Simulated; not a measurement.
Si started on a Ga site next to Si started on a Ga site in wurtzite GaN, 96 atoms, charge 0

These are results of an electronic-structure code, DFT, r2SCAN, PAW, plane waves, not measurements.

Input:

```yaml
crystal:
  lattice:
    - [9.548238, 0.000000, 0.000000]
    - [0.000000, 11.025355, 0.000000]
    - [0.000000, 0.000000, 10.371236]
  atoms:
    - { symbol: Ga, position: [0.166160, 0.085588, 0.251000] }
    - { symbol: Ga, position: [0.166941, 0.083572, 0.750713] }
    - { symbol: Ga, position: [0.000509, 0.331663, 0.250449] }
    - { symbol: Ga, position: [0.000046, 0.333217, 0.750834] }
    - { symbol: Ga, position: [0.501381, 0.085223, 0.250767] }
    - { symbol: Ga, position: [0.499584, 0.083430, 0.751138] }
    - { symbol: Ga, position: [0.332276, 0.333114, 0.745970] }
    - { symbol: Ga, position: [0.168800, 0.583740, 0.250721] }
    - { symbol: Ga, position: [0.166189, 0.583313, 0.751026] }
    - { symbol: Ga, position: [0.001218, 0.833919, 0.250304] }
    - { symbol: Ga, position: [0.000082, 0.833890, 0.750670] }
    - { symbol: Ga, position: [0.833404, 0.082696, 0.250247] }
    - { symbol: Ga, position: [0.833311, 0.082877, 0.750729] }
    - { symbol: Ga, position: [0.665603, 0.333310, 0.250154] }
    - { symbol: Ga, position: [0.666352, 0.333355, 0.747404] }
    - { symbol: Ga, position: [0.498420, 0.581993, 0.250298] }
    - { symbol: Ga, position: [0.499601, 0.583156, 0.747373] }
    - { symbol: Ga, position: [0.333896, 0.834267, 0.250651] }
    - { symbol: Ga, position: [0.333302, 0.833720, 0.750799] }
    - { symbol: Ga, position: [0.833806, 0.584038, 0.250294] }
    - { symbol: Ga, position: [0.833588, 0.583897, 0.751034] }
    - { symbol: Ga, position: [0.665491, 0.833252, 0.250008] }
    - { symbol: Ga, position: [0.666463, 0.833480, 0.750812] }
    - { symbol: Ga, position: [0.999931, 0.166410, 0.501782] }
    - { symbol: Ga, position: [0.000194, 0.166554, 0.999908] }
    - { symbol: Ga, position: [0.335393, 0.165541, 0.499456] }
    - { symbol: Ga, position: [0.334044, 0.169360, 0.999748] }
    - { symbol: Ga, position: [0.165212, 0.418609, 0.499123] }
    - { symbol: Ga, position: [0.169389, 0.415948, 0.999733] }
    - { symbol: Ga, position: [0.000229, 0.668274, 0.500845] }
    - { symbol: Ga, position: [0.000625, 0.667156, 0.000240] }
    - { symbol: Ga, position: [0.665402, 0.166649, 0.501769] }
    - { symbol: Ga, position: [0.667338, 0.167344, 0.999558] }
    - { symbol: Ga, position: [0.499037, 0.416107, 0.998014] }
    - { symbol: Ga, position: [0.332645, 0.665495, 0.501744] }
    - { symbol: Ga, position: [0.334271, 0.666675, 0.999542] }
    - { symbol: Ga, position: [0.167916, 0.916735, 0.500746] }
    - { symbol: Ga, position: [0.167661, 0.917152, 0.000424] }
    - { symbol: Ga, position: [0.833439, 0.418691, 0.501260] }
    - { symbol: Ga, position: [0.833416, 0.417418, 0.999534] }
    - { symbol: Ga, position: [0.668175, 0.665482, 0.501188] }
    - { symbol: Ga, position: [0.666452, 0.666297, 0.999576] }
    - { symbol: Ga, position: [0.500467, 0.915808, 0.501246] }
    - { symbol: Ga, position: [0.500094, 0.916946, 0.000264] }
    - { symbol: Ga, position: [0.832674, 0.916739, 0.500345] }
    - { symbol: Ga, position: [0.833587, 0.916435, 0.000469] }
    - { symbol: Si, position: [0.336309, 0.335012, 0.249715] }
    - { symbol: Si, position: [0.501068, 0.417196, 0.495930] }
    - { symbol: N, position: [0.000019, 0.166645, 0.188190] }
    - { symbol: N, position: [0.999997, 0.166782, 0.689567] }
    - { symbol: N, position: [0.334026, 0.182416, 0.194975] }
    - { symbol: N, position: [0.333582, 0.167433, 0.686206] }
    - { symbol: N, position: [0.181904, 0.409513, 0.195098] }
    - { symbol: N, position: [0.166699, 0.416666, 0.686036] }
    - { symbol: N, position: [0.001960, 0.665408, 0.188756] }
    - { symbol: N, position: [0.000184, 0.666876, 0.688949] }
    - { symbol: N, position: [0.667167, 0.168250, 0.188895] }
    - { symbol: N, position: [0.666176, 0.166917, 0.688909] }
    - { symbol: N, position: [0.487521, 0.410435, 0.190786] }
    - { symbol: N, position: [0.497923, 0.415685, 0.668127] }
    - { symbol: N, position: [0.334665, 0.666760, 0.188972] }
    - { symbol: N, position: [0.333054, 0.666378, 0.688857] }
    - { symbol: N, position: [0.168551, 0.919430, 0.189009] }
    - { symbol: N, position: [0.167027, 0.917215, 0.688791] }
    - { symbol: N, position: [0.832957, 0.416555, 0.189328] }
    - { symbol: N, position: [0.833011, 0.416861, 0.688561] }
    - { symbol: N, position: [0.664278, 0.664439, 0.189160] }
    - { symbol: N, position: [0.666184, 0.666172, 0.688392] }
    - { symbol: N, position: [0.499000, 0.919453, 0.188651] }
    - { symbol: N, position: [0.499894, 0.917134, 0.689184] }
    - { symbol: N, position: [0.833095, 0.915777, 0.188939] }
    - { symbol: N, position: [0.832905, 0.916565, 0.688475] }
    - { symbol: N, position: [0.168371, 0.085381, 0.438497] }
    - { symbol: N, position: [0.168730, 0.084648, 0.940001] }
    - { symbol: N, position: [0.999831, 0.333390, 0.438179] }
    - { symbol: N, position: [0.001502, 0.334268, 0.940220] }
    - { symbol: N, position: [0.500681, 0.083207, 0.438191] }
    - { symbol: N, position: [0.499490, 0.084503, 0.940246] }
    - { symbol: N, position: [0.347913, 0.340762, 0.426754] }
    - { symbol: N, position: [0.334740, 0.334181, 0.933583] }
    - { symbol: N, position: [0.166930, 0.583659, 0.438110] }
    - { symbol: N, position: [0.167419, 0.582369, 0.940148] }
    - { symbol: N, position: [0.000678, 0.834766, 0.438510] }
    - { symbol: N, position: [0.000993, 0.833901, 0.939091] }
    - { symbol: N, position: [0.832147, 0.085259, 0.438727] }
    - { symbol: N, position: [0.833539, 0.083542, 0.938904] }
    - { symbol: N, position: [0.653966, 0.340464, 0.442136] }
    - { symbol: N, position: [0.665632, 0.334618, 0.936543] }
    - { symbol: N, position: [0.500399, 0.569886, 0.442157] }
    - { symbol: N, position: [0.500252, 0.581444, 0.936334] }
    - { symbol: N, position: [0.334985, 0.831301, 0.438925] }
    - { symbol: N, position: [0.333915, 0.833157, 0.938913] }
    - { symbol: N, position: [0.834137, 0.583770, 0.438352] }
    - { symbol: N, position: [0.833857, 0.583908, 0.939082] }
    - { symbol: N, position: [0.665656, 0.831264, 0.438391] }
    - { symbol: N, position: [0.666591, 0.833177, 0.939121] }
  symmetry: { detect: false }
kpoints:
  mp_grid: { grid: [1, 1, 1], shift: [0.25, 0.25, 0.25] }
hamiltonian:
  xc: r2scan
scf:
  occupations: { method: fermi_dirac, width: 0.01 }
output:
  forces: true
  eigenvalues: true
  populations: true
  eigenstates: { kpoints: [[0.25, 0.25, 0.25]], e_range: [-6.0, 6.0], localisation: true }
```

Launch command:

```sh
dft run in.yaml --threads 4 --pin off --max-ram 42750MiB --runs-dir r --events-out ev --progress --plain --backend cuda --devices 0, --max-vram 37GiB
```

Output (machine lines and repeated set-up lines are left out; […] marks rows cut from tables):

```
Pseudopotentials: kind: paw
Functional definition: r2SCAN
  parameter k0 = 0.174
  parameter k1 = 0.065
  parameter a1 = 4.9479
  exchange = r2scan_x(k0 = k0, k1 = k1, a1 = a1)
  correlation = r2scan_c
Crystal: 96 atoms, lattice volume = 1091.808 Å³
Basis set: ecut = 500 eV, 27775 PW (Γ), exchange–correlation on 288×324×320 points (64 copies of the dense FFT grid, shifted against one another)
Bands: 519, of which v1, the nominal top of the filled ones, is band 423 counted from 1 (422 counted from 0)
Symmetry: 1 space group operations
k-points: 1
Non-local potential: Ga, projectors of the file, l = 0: 2, l = 1: 2, l = 2: 3, l = 3: 1
Non-local potential: Si, projectors of the file, l = 0: 2, l = 1: 2, l = 2: 2
Non-local potential: N, projectors of the file, l = 0: 2, l = 1: 2, l = 2: 1
PAW form: soft (Blöchl's): semilocal exchange-correlation on the pseudo side does not see the compensation charge
PAW frozen core: Ga, regenerated for the run's functional (the file was generated under x = pbe(κ = 0.804, μ = 0.2195149727645171), c = pbe(β = 0.06672455060314922))
PAW frozen core: Si, regenerated for the run's functional (the file was generated under x = pbe(κ = 0.804, μ = 0.2195149727645171), c = pbe(β = 0.06672455060314922))
PAW frozen core: N, regenerated for the run's functional (the file was generated under x = pbe(κ = 0.804, μ = 0.2195149727645171), c = pbe(β = 0.06672455060314922))
PAW one-centre angular grid: Ga, 590 points (default); XC on 160 Gauss nodes
PAW one-centre angular grid: Si, 302 points (default); XC on 160 Gauss nodes
PAW one-centre angular grid: N, 302 points (default); XC on 160 Gauss nodes
Initial density: superposition of atomic densities (neutral atoms: chi_scale 0, normalization atom), corrected by the library's trained network
Initial wavefunctions: pseudopotential atomic-orbital guess
Functional: x = r2scan, c = r2scan; τ floored in thin density (d = 2e-4 eV/Å³)
SCF iter   1: F=—  HF=-194161.804128 eV  |F-HF|=—  |Δ(HF+E_count)|=         —  Δρ=1.18e-2  dr2=6.33e-1  dr2_τ=4.58e0  ethr=1.77e-3  ⟨swp⟩=6.0  Hψ=1942  notcnv=0
preconditioner: auto → Resta (q_TF=auto, 2.615 Å⁻¹)  ε∞=4.5  [insulator: Δε(μ)=1.100 eV  Ē_g=17.517 eV  σ=0.010 eV  W_gap=1.00  n_scr=330 (ndim 8)  ℏωp=32.7 eV  f_vac=0.006  D(μ)=0.00/eV (n_scr^D=0)  ε∞_Penn≈4.5]
SCF iter   2: F=—  HF=-194163.308772 eV  |F-HF|=—  |Δ(HF+E_count)|=    1.50e0  Δρ=5.48e-3  dr2=2.09e-1  dr2_τ=7.14e-3  ethr=7.49e-5  ⟨swp⟩=3.0  Hψ=1032  notcnv=0  defer=90
SCF iter   3: F=—  HF=-194163.294301 eV  |F-HF|=—  |Δ(HF+E_count)|=   1.45e-2  Δρ=3.46e-3  dr2=5.70e-2  dr2_τ=1.89e-3  ethr=2.47e-5  ⟨swp⟩=3.0  Hψ=858  notcnv=0  defer=90
SCF iter   4: F=—  HF=-194163.294566 eV  |F-HF|=—  |Δ(HF+E_count)|=   2.65e-4  Δρ=3.25e-4  dr2=6.96e-4  dr2_τ=1.94e-4  ethr=6.74e-6  ⟨swp⟩=2.0  Hψ=858  notcnv=0  defer=90
SCF iter   5: F=—  HF=-194163.292842 eV  |F-HF|=—  |Δ(HF+E_count)|=   1.72e-3  Δρ=1.26e-4  dr2=1.05e-4  dr2_τ=1.60e-5  ethr=8.23e-8  ⟨swp⟩=2.0  Hψ=852  notcnv=0  defer=90
SCF iter   6: F=—  HF=-194163.295119 eV  |F-HF|=—  |Δ(HF+E_count)|=   2.28e-3  Δρ=5.53e-5  dr2=3.43e-5  dr2_τ=5.04e-6  ethr=1.24e-8  ⟨swp⟩=2.0  Hψ=942  notcnv=0  defer=90
SCF iter   7: F=—  HF=-194163.295116 eV  |F-HF|=—  |Δ(HF+E_count)|=   2.85e-6  Δρ=1.18e-5  dr2=1.50e-6  dr2_τ=7.40e-8  ethr=4.05e-9  ⟨swp⟩=2.0  Hψ=852  notcnv=0  defer=90
SCF iter   8: F=—  HF=-194163.295117 eV  |F-HF|=—  |Δ(HF+E_count)|=   6.83e-7  Δρ=6.36e-6  dr2=3.88e-7  dr2_τ=2.49e-8  ethr=1.77e-10  ⟨swp⟩=2.0  Hψ=852  notcnv=0  defer=90
SCF iter   9: F=-194163.295117 eV  HF=-194163.295117 eV  |F-HF|=3.45e-8  |Δ(HF+E_count)|=   1.70e-7  Δρ=2.60e-6  dr2=7.80e-8  dr2_τ=2.71e-9  ethr=1.18e-11  ⟨swp⟩=9.0  Hψ=2583  notcnv=0
SCF 1 converged in 9 iterations: F = -194163.295117 eV  dr2 = 7.80e-8
  greatest PAW one-centre occupation: 0.995 electrons in one spin orbital (limit 2), on the Ga atom at site 15 (counted from 0), in its partial waves of l = 2
NSCF: frozen V_eff on 1 k-points
SCF converged after 9 iterations
Free energy (F): -194163.295117 eV
Harris-Foulkes:  -194163.295117 eV  (|F-HF|=3.45e-8)
Internal energy: -194163.295117 eV  (E = F + TS)
E sigma→0 (E₀):  -194163.295117 eV
Fermi energy:    13.215759 eV
--- Per-component energies (eV) ---
  E_band       = -693.631613
  E_kinetic    = 11722.248594
  E_local      = -91648.561451  (includes V_loc(G=0)·N_el)
  E_nonlocal   = 22051.383808
  E_hartree    = 42267.343904
  E_xc         = -5828.648779
  E_vxc        = -6884.075143  (∫ρ·V_xc dr)
  E_paw        = -99608.546856  (= ΣΔE_a)
  E_vpaw       = -20845.082661  (= ΣTr[D̂ρ^β])
  E_aug_tail   = -0.001052  (compensation charges beyond the density's cutoff)
  E_vtau       = 375.758982  (kinetic-family band-sum trace: ∫τ·v_τ [+ j·A + Jᵃ·Aᵃ] dr)
  E_ewald      = -73086.900104
  E_core_change = -31.613180  (= ΣΔE_core)
  E_smearing   = -0.000000  (= −TS)
  E_closure    = -0.000000  (closes the sum)
  Σ components = -194163.295117   (vs F -194163.295117, Δ=0.00e0)
--- Forces (eV/Å), atoms counted from 1 ---
  atom   1  Ga    -0.01757453    -0.01134938     0.00028995
  atom   2  Ga    -0.00478019    -0.00460796    -0.00501442
  atom   3  Ga    -0.01317923    -0.01054680     0.00139461
  atom   4  Ga    -0.00299068    -0.00287398    -0.00412386
  atom   5  Ga     0.01761614    -0.01429889    -0.00156406
  atom   6  Ga     0.00611522    -0.00753820    -0.00308105
  atom   7  Ga    -0.01315616    -0.00812857    -0.00300709
  atom   8  Ga    -0.00408216     0.02262013    -0.00026748
  atom   9  Ga    -0.00356016     0.00857265    -0.00251361
  atom  10  Ga    -0.00343248     0.00222467    -0.00316715
  atom  11  Ga     0.00120554     0.00028506    -0.00420700
  atom  12  Ga     0.00340331    -0.00185594    -0.00704408
  atom  13  Ga     0.00336125    -0.00147539    -0.00264286
  atom  14  Ga     0.01625077    -0.01098316    -0.02049395
  atom  15  Ga     0.02586389    -0.01497524    -0.00001259
  atom  16  Ga     0.00252068     0.02138465    -0.02224540
  atom  17  Ga     0.00078716     0.02933309     0.00068720
  atom  18  Ga     0.00017722     0.00448411    -0.00725864
  atom  19  Ga    -0.00005839     0.00218317    -0.00158051
  atom  20  Ga     0.00510159     0.00208803    -0.00537221
  atom  21  Ga     0.00554406     0.00369299    -0.00031444
  atom  22  Ga     0.00689831     0.00226769    -0.00587451
  atom  23  Ga     0.00268302     0.00417703    -0.00332607
  atom  24  Ga    -0.00435614    -0.00187246     0.00022800
  atom  25  Ga    -0.00177766    -0.00187064    -0.00421068
  atom  26  Ga    -0.00267042    -0.03878484     0.00681558
  atom  27  Ga    -0.00067465    -0.00687230    -0.03424336
  atom  28  Ga    -0.02857708     0.01966527     0.00795445
  atom  29  Ga    -0.00576880     0.00415401    -0.03445834
  atom  30  Ga    -0.00198535     0.00563658    -0.00289967
  atom  31  Ga    -0.00013432     0.00114689    -0.00601841
  atom  32  Ga     0.00623558    -0.02317275     0.00521627
  atom  33  Ga     0.00372927    -0.00716638    -0.00737069
  atom  34  Ga     0.00223089     0.00167425    -0.03120432
  atom  35  Ga    -0.01759145     0.01658295     0.00542310
  atom  36  Ga    -0.00528218     0.00830111    -0.00913971
  atom  37  Ga    -0.00606792    -0.00240469    -0.00123263
  atom  38  Ga     0.00008967     0.00032118    -0.00650403
  atom  39  Ga     0.01657111     0.01072122     0.00450900
  atom  40  Ga     0.00543743     0.00387515    -0.00844436
  atom  41  Ga     0.02099208     0.01572979     0.00302996
  atom  42  Ga     0.00620327     0.00473782    -0.00900376
  atom  43  Ga     0.00113144    -0.00492147    -0.00272911
  atom  44  Ga    -0.00040454     0.00100865    -0.00571739
  atom  45  Ga     0.00543128    -0.00001828    -0.00183862
  atom  46  Ga     0.00188180     0.00045239    -0.00472582
  atom  47  Si     0.01097373     0.00159111    -0.05082686
  atom  48  Si     0.04215912     0.02916555     0.01885231
  atom  49  N      0.00716355     0.00815656     0.01426715
  atom  50  N      0.00077309     0.00214735    -0.00057356
  atom  51  N      0.00655508     0.12188261     0.05080538
  atom  52  N      0.00117648     0.01197947    -0.00358085
  atom  53  N      0.10660534    -0.05281922     0.04999486
  atom  54  N      0.00995083    -0.00581290    -0.00451966
  atom  55  N      0.00105955    -0.00784741     0.00858962
  atom  56  N     -0.00006251    -0.00357244     0.00185732
  atom  57  N     -0.01073972     0.00923400     0.01704955
  atom  58  N     -0.00557618     0.01120736    -0.00474408
  atom  59  N     -0.10093594    -0.05645510     0.04928768
  atom  60  N     -0.00652327    -0.00303545    -0.11714579
  atom  61  N      0.00236229    -0.01447290     0.01636367
  atom  62  N      0.00747961    -0.01159925    -0.00575614
  atom  63  N      0.00304655     0.00069324     0.00886522
  atom  64  N      0.00097527     0.00053575     0.00168823
  atom  65  N     -0.00443801    -0.00434417     0.01273196
  atom  66  N     -0.00987831    -0.00179046    -0.00520068
  atom  67  N     -0.00577078    -0.00811223     0.01203331
  atom  68  N     -0.00782559    -0.01144915    -0.00404320
  atom  69  N     -0.00203813     0.00085347     0.00957724
  atom  70  N     -0.00153037    -0.00049718     0.00152517
  atom  71  N     -0.00156086     0.00447930     0.00758024
  atom  72  N     -0.00193954     0.00053456     0.00354755
  atom  73  N      0.00678257     0.00996500     0.00059810
  atom  74  N      0.00341790     0.00594550     0.00662540
  atom  75  N      0.00491463     0.00468612     0.00149249
  atom  76  N      0.00308274     0.00033562     0.00542723
  atom  77  N     -0.00726686     0.01706549     0.00645874
  atom  78  N     -0.00451328     0.00646894     0.00592271
  atom  79  N      0.06434017     0.03590681    -0.03973707
  atom  80  N      0.00224535     0.00100288     0.01057085
  atom  81  N      0.00967058    -0.01490440     0.00628597
  atom  82  N      0.00336169    -0.00692751     0.00681815
  atom  83  N      0.00021493    -0.00638709     0.00461800
  atom  84  N     -0.00059418    -0.00156333     0.00551347
  atom  85  N     -0.00317125     0.00461447     0.00602410
  atom  86  N     -0.00251326     0.00358688     0.00482018
  atom  87  N     -0.11097108     0.06000130     0.03131469
  atom  88  N     -0.01127297     0.00316477     0.00897503
  atom  89  N     -0.00337808    -0.12917898     0.03466938
  atom  90  N     -0.00361315    -0.01170966     0.00876761
  atom  91  N      0.00092519    -0.00231910     0.00508511
  atom  92  N      0.00010805    -0.00266293     0.00450277
  atom  93  N     -0.01121298    -0.00861767     0.01068643
  atom  94  N     -0.00379110    -0.00393546     0.00344755
  atom  95  N     -0.00498243    -0.00339341     0.00552568
  atom  96  N     -0.00257245    -0.00341235     0.00435230
  max |Σ_I F_I| component: 3.13e-4 eV/Å
--- Band table (eV) ---
  k-point 0: bands = ["-7.9053", "-7.3344", "-7.0306", "-6.9333", "-6.9055", "-6.7586", "-6.7089", "-6.6880", "-6.6272", "-6.5671", "-6.5369", "-6.5276", "-6.4950", "-6.4685", "-6.4594", "-6.4479", "-6.4299", "-6.4235", "-6.3957", "-6.3876", "-6.3735", "-6.3535", "-6.3491", "-6.3339", "-6.3254", "-6.3197", "-6.3121", "-6.2999", "-6.2963", "-6.2792", "-6.2735", "-6.2711", "-6.2609", "-6.2458", "-6. …
--- Löwdin populations: 96 sites ---
  site symbol       q [e]
     0     Ga     12.1906
     1     Ga     12.1864
     2     Ga     12.1930
     3     Ga     12.1871
     4     Ga     12.1915
     5     Ga     12.1870
     6     Ga     12.1957
     7     Ga     12.1928
     8     Ga     12.1875
     9     Ga     12.1870
    10     Ga     12.1864
    11     Ga     12.1880
    12     Ga     12.1860
    13     Ga     12.1988
    14     Ga     12.1921
    15     Ga     12.1981
    16     Ga     12.1915
    17     Ga     12.1897
    18     Ga     12.1856
    19     Ga     12.1903
    20     Ga     12.1877
    21     Ga     12.1884
    22     Ga     12.1857
    23     Ga     12.1904
    24     Ga     12.1864
    25     Ga     12.1998
    26     Ga     12.1913
    27     Ga     12.1997
    28     Ga     12.1929
    29     Ga     12.1865
    30     Ga     12.1871
    31     Ga     12.1934
    32     Ga     12.1875
    33     Ga     12.1989
    34     Ga     12.1916
    35     Ga     12.1875
    36     Ga     12.1866
    37     Ga     12.1863
    38     Ga     12.1908
    39     Ga     12.1894
    40     Ga     12.1896
    41     Ga     12.1878
    42     Ga     12.1879
    43     Ga     12.1860
    44     Ga     12.1862
    45     Ga     12.1860
    46     Si      2.5689
    47     Si      2.5674
    48      N      5.7871
    49      N      5.7852
    50      N      5.8259
    51      N      5.7846
    52      N      5.8254
    53      N      5.7840
    54      N      5.7825
    55      N      5.7845
    56      N      5.7853
    57      N      5.7858
    58      N      5.8297
    59      N      5.8278
    60      N      5.7851
    61      N      5.7857
    62      N      5.7828
    63      N      5.7844
    64      N      5.7804
    65      N      5.7852
    66      N      5.7817
    67      N      5.7856
    68      N      5.7836
    69      N      5.7851
    70      N      5.7835
    71      N      5.7845
    72      N      5.7842
    73      N      5.7834
    74      N      5.7831
    75      N      5.7829
    76      N      5.7875
    77      N      5.7835
    78      N      5.8533
    79      N      5.7864
    80      N      5.7876
    81      N      5.7835
    82      N      5.7835
    83      N      5.7848
    84      N      5.7825
    85      N      5.7851
    86      N      5.8271
    87      N      5.7810
    88      N      5.8278
    89      N      5.7814
    90      N      5.7835
    91      N      5.7855
    92      N      5.7867
    93      N      5.7858
    94      N      5.7830
    95      N      5.7847
  spilling = 0.002546 (of n_electrons = 846.000000)
```

Absolute energies hang on the potentials; compare differences alone.

The atoms are those of an earlier PBEsol relaxation. One k point and one spin start were run, so the state needn't be the lowest, and an added charge can sit in a band of the host.

Time: 8.9 s of wall time on one NVIDIA H100 with 4 processor threads, on a host shared with other runs; peak host memory 2.9 GiB.
